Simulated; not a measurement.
GdMg3 in space group Fm-3m (No. 225; Gd on 4a, Mg on 4b, Mg on 8c) under volume change, r²SCAN (plane waves, PAW), scaled uniformly.

| V (Å³/atom) | E − E(relaxed) (meV/atom) | P (GPa) |
|---|---|---|
| 22.449 | 29.9 | 4.63 |
| 23.190 | 12.6 | 2.87 |
| 23.930 | 3.0 | 1.33 |
| 24.670 | 0.0 | 0.00 |
| 25.410 | ? | ? |
| 26.150 | 10.5 | -2.18 |
| 26.890 | ? | ? |

Q: Complete the blanks.

A: 
- 26.890, E − E(relaxed) (meV/atom): 22.7
- 26.890, P (GPa): -3.05
- 25.410, E − E(relaxed) (meV/atom): 2.8
- 25.410, P (GPa): -1.17

Q: What does a third-order Birch–Murnaghan fit give for V₀, B₀ and B′?

A: V₀ = 24.67 Å³/atom, B₀ = 41.5 GPa, B′ = 3.6.

The workflow started from an entry of the Crystallography Open Database (COD). Whether it is the stable phase at ambient conditions was not checked. The cell was relaxed with r²SCAN under the symmetry of its start; whether a distortion lowers the energy is not shown. Spin order of the final state: ferromagnetic, the only order run, not a proven ground state. The cell computed holds one magnetic atom, so no antiferromagnetic order was within reach. Caveat: open 4f shells can settle in a state that is not the lowest. Other orbital occupations within this spin state were not tried. No Hubbard U is applied. Scalar-relativistic: spin–orbit coupling is off unless named, which matters more the heavier the elements.

Potentials: the later of the program's two PAW sets.
